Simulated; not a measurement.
**CaO with Cd replacing Ca: gradients before and after relaxing the atoms**

Start: a supercell of CaO (rock salt type, Fm-3m) built from a structure deposited in the COD, with all atoms left at the host's positions.

```
Cd Ca O
1.0
     0.00000    7.21950    7.21950
     7.21950    0.00000    7.21950
     7.21950    7.21950    0.00000
Cd Ca O
1 26 27
Direct
  0.00000 0.00000 0.00000
  0.00000 0.00000 0.33333
  0.00000 0.00000 0.66667
  0.00000 0.33333 0.00000
  0.00000 0.33333 0.33333
  0.00000 0.33333 0.66667
  0.00000 0.66667 0.00000
  0.00000 0.66667 0.33333
  0.00000 0.66667 0.66667
  0.33333 0.00000 0.00000
  0.33333 0.00000 0.33333
  0.33333 0.00000 0.66667
  0.33333 0.33333 0.00000
  0.33333 0.33333 0.33333
  0.33333 0.33333 0.66667
  0.33333 0.66667 0.00000
  0.33333 0.66667 0.33333
  0.33333 0.66667 0.66667
  0.66667 0.00000 0.00000
  0.66667 0.00000 0.33333
  0.66667 0.00000 0.66667
  0.66667 0.33333 0.00000
  0.66667 0.33333 0.33333
  0.66667 0.33333 0.66667
  0.66667 0.66667 0.00000
  0.66667 0.66667 0.33333
  0.66667 0.66667 0.66667
  0.16667 0.16667 0.16667
  0.16667 0.16667 0.50000
  0.16667 0.16667 0.83333
  0.16667 0.50000 0.16667
  0.16667 0.50000 0.50000
  0.16667 0.50000 0.83333
  0.16667 0.83333 0.16667
  0.16667 0.83333 0.50000
  0.16667 0.83333 0.83333
  0.50000 0.16667 0.16667
  0.50000 0.16667 0.50000
  0.50000 0.16667 0.83333
  0.50000 0.50000 0.16667
  0.50000 0.50000 0.50000
  0.50000 0.50000 0.83333
  0.50000 0.83333 0.16667
  0.50000 0.83333 0.50000
  0.50000 0.83333 0.83333
  0.83333 0.16667 0.16667
  0.83333 0.16667 0.50000
  0.83333 0.16667 0.83333
  0.83333 0.50000 0.16667
  0.83333 0.50000 0.50000
  0.83333 0.50000 0.83333
  0.83333 0.83333 0.16667
  0.83333 0.83333 0.50000
  0.83333 0.83333 0.83333
```

Sites (sets of like atoms) are named by element and the number of their first atom in this list.

The numbers come from a DFT calculation (PBE, plane waves and PAW, scalar-relativistic, 420 eV cutoff, Γ-centred 2×2×2 k-points, Fermi–Dirac smearing 0.01 eV).

The largest force at the start is 0.31 eV/Å. Relaxing the ions at fixed cell moves them by 0.026 Å at most (atom 30, O) and 0.010 Å rms.

```tsv
site	atom	moved (Å)	first shell before	first shell after	V_zz before (10²¹ V/m²)	η before
Cd	1	0.000	6 O at 2.41 Å	6 O at 2.43 Å	0.00	–
Ca2	2	0.010	6 O at 2.41 Å	6 O at 2.40–2.41 Å	0.092	0.64
Ca5	5	0.001	6 O at 2.41 Å	6 O at 2.41 Å	-0.005	0.00
Ca15	15	0.006	6 O at 2.41 Å	6 O at 2.39–2.41 Å	0.29	0.00
O28	28	0.001	6 Ca at 2.41 Å	6 Ca at 2.41 Å	-0.062	0.00
O30	30	0.026	5 Ca at 2.41 Å, 1 Cd at 2.41 Å	5 Ca at 2.39–2.40 Å, 1 Cd at 2.43 Å	3.22	0.00
O32	32	0.000	6 Ca at 2.41 Å	6 Ca at 2.41 Å	-0.016	0.08
```

**Question.** What are V_zz and η after the relaxation?

**Answer.** 

| site | atom | V_zz after | η after | change of V_zz |
| --- | --- | --- | --- | --- |
| Cd | 1 | 0.00 | – | 0.00 |
| Ca2 | 2 | 0.060 | 0.87 | – |
| Ca5 | 5 | 0.026 | 0.00 | +0.03 |
| Ca15 | 15 | 0.17 | 0.00 | -0.12 |
| O28 | 28 | 0.038 | 0.00 | +0.10 |
| O30 | 30 | 3.48 | 0.00 | +0.26 |
| O32 | 32 | -0.038 | 0.85 | -0.02 |

The largest change of V_zz along a kept axis is on O30, from 3.22 to 3.48. In per cent, |V_zz| changes by +8 on O (all sites that start above 0.5). V_zz changes sign on O28 (same axis). On Ca2 the largest principal value lies along another axis in the second run, so the two V_zz can't be compared directly. Other sites without a gradient aren't listed.

The defect repeats with the cell of 54 atoms, so it feels its images: sites between two images don't show the values beside a lone defect, and zeros or small values of η there can come from the images' arrangement. Without spin–orbit coupling (the program notes it for Cd) the gradients can shift by some per cent, and by up to a factor of two, as the program warns.
Before: The neighbours have not yet relaxed around the defect (largest force 0.31 eV/Å), so a real crystal will differ.
After: The relaxation keeps the site symmetry m-3m of the start, so the impurity can't leave its site; a start off the site could end lower.

Timing: of two timed runs behind this (inputs of 54 atoms), the shorter took 79 s of wall time and the longer 3 min, on one thread of Arm Neoverse V1. Launch command: `dft run input.yaml --threads 1 --pin off --max-ram 3072MiB --backend cpu --events-out ev --progress --plain --runs-dir out`. The machines were shared with other jobs. The program was a development build.
